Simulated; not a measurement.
Relaxed-ion elastic tensor of Ir (diamond, space group No. 227) in GPa (Voigt order), the unnamed program at the PBEsol level (PAW); density 15.30 g/cm³, 20.87 Å³ per atom.

```
 206   206   206   0.0   0.0   0.0
 206   206   206   0.0   0.0   0.0
 206   206   206   0.0   0.0   0.0
 0.0   0.0   0.0  52.6   0.0   0.0
 0.0   0.0   0.0   0.0  52.6   0.0
 0.0   0.0   0.0   0.0   0.0  52.6
```

Question: Is the crystal mechanically stable?

Answer: On the edge, within the error: the smallest eigenvalue of C is 0.1 GPa.

Question: Work out the Voigt and Reuss bounds. Is their mean of use?

Answer: K_V = 206, K_R = 206; G_V = 31.6, G_R = 0.2 GPa. The bounds lie so far apart that a Hill average or a Debye temperature from it would say little.

Space group Fd-3m (diamond). The start of the workflow was typed in or built on a structure type; neither database checked (COD, Materials Project) lists it. It is not the phase usual at ambient conditions (space group No. 225). The cell was relaxed with PBEsol under the symmetry of its start; of distortions, only those at the zone centre were tested. The run is not spin-polarised. As this level gives no gap, shear constants depend on the k-mesh and smearing (Fermi–Dirac, 0.1 eV here). Spin–orbit coupling is left out wherever it is not named.

Potentials: the earlier of the program's two PAW sets. The files were generated under PBE; for other functionals the program regenerates the frozen cores, and for LDA and PBEsol the local potential too.
